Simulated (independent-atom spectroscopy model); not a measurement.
**X-ray reflectivity of Bi₂Se₃ / Si**

Calculated: specular X-ray reflectivity by Parratt recursion with Névot-Croce roughness and Henke factors; no beam divergence or background; θ is the grazing angle of incidence, not 2θ. Photon energy 8047.8 eV; layers from the top.

```
 layer  density (g/cm³)  thickness (nm)  roughness of its top (nm)
Bi₂Se₃             6.07               2                       0.67
    Si             2.33       substrate                       0.67
```

(θ (°), log₁₀ R): (0.100, -0.02), (0.150, -0.04), (0.200, -0.08), (0.250, -0.75), (0.300, -1.18), (0.350, -1.45), (0.400, -1.66), (0.450, -1.83), (0.500, -1.98), (0.550, -2.12), (0.600, -2.25), (0.650, -2.37), (0.700, -2.49), (0.750, -2.61), (0.800, -2.72), (0.850, -2.84), (0.900, -2.95), (0.950, -3.07), (1.000, -3.18), (1.050, -3.30), (1.100, -3.42), (1.150, -3.54), (1.200, -3.67), (1.250, -3.79), (1.300, -3.92), (1.350, -4.06), (1.400, -4.19), (1.450, -4.33), (1.500, -4.48), (1.550, -4.63), (1.600, -4.79), (1.650, -4.95), (1.700, -5.11), (1.750, -5.29), (1.800, -5.47), (1.850, -5.65), (1.900, -5.85), (1.950, -6.05), (2.000, -6.25), (2.050, -6.47), (2.100, -6.67), (2.150, -6.88), (2.200, -7.05), (2.250, -7.20), (2.300, -7.31), (2.350, -7.39), (2.400, -7.45), (2.450, -7.49), (2.500, -7.54), (2.550, -7.59), (2.600, -7.65), (2.650, -7.71), (2.700, -7.78), (2.750, -7.86), (2.800, -7.95), (2.850, -8.04), (2.900, -8.15), (2.950, -8.25), (3.000, -8.37), (3.050, -8.49)

The reflectivity stays below one half from 0.25° on. Away from its ends the grid shows no minima deeper than 0.02 in log₁₀ R, and log₁₀ R is -8.5 at 3.05°.
